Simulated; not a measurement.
Consider the following.

ZrN (rock salt)

```
CELL_PARAMETERS angstrom
      0.00000     2.29307     2.29307
      2.29307     0.00000     2.29307
      2.29307     2.29307     0.00000
ATOMIC_POSITIONS crystal
  N  0.00000 0.00000 0.00000
  Zr 0.50000 0.50000 0.50000
```

In this cell atom 1 (N, nearest neighbour Zr at 2.293 Å; its periodic images, 3.2 Å or more away, move with it) is moved by s along Cartesian [110], unit vector (0.707, 0.707, 0.000); all other atoms and the cell stay fixed.

These are r2SCAN (plane waves to 500 eV, PAW, scalar-relativistic) values and carry that method's errors. k mesh 14×14×14 (Γ-centred), Fermi-Dirac smearing 0.05 eV. E stands for the smeared free energy. With partly filled bands, energies and forces of such displacements shift with the k mesh and the smearing. ZrN is run without spin polarisation. ZrN was relaxed with its symmetry unable to fall. ΔE is measured from the undisplaced structure.

The scan covers s from -0.230 to 0.230 Å in 11 points.

Problem. Is the energy the same for equal positive and negative displacements?

Solution. Even: the same for both signs. With its periodic images moving along, the atom's site symmetry in this cell is m-3m.

Problem. What is the force constant k = d²E/ds² of this move at s = 0?

Solution. 10.6 eV/Å².

Problem. With two atoms in the cell this is the zone-centre optical mode. What wavenumber follows?

Solution. 488 cm⁻¹.

(For displaced atoms, the force is minus the slope of the energy, and its curvature is a force constant, which sets phonon frequencies.)
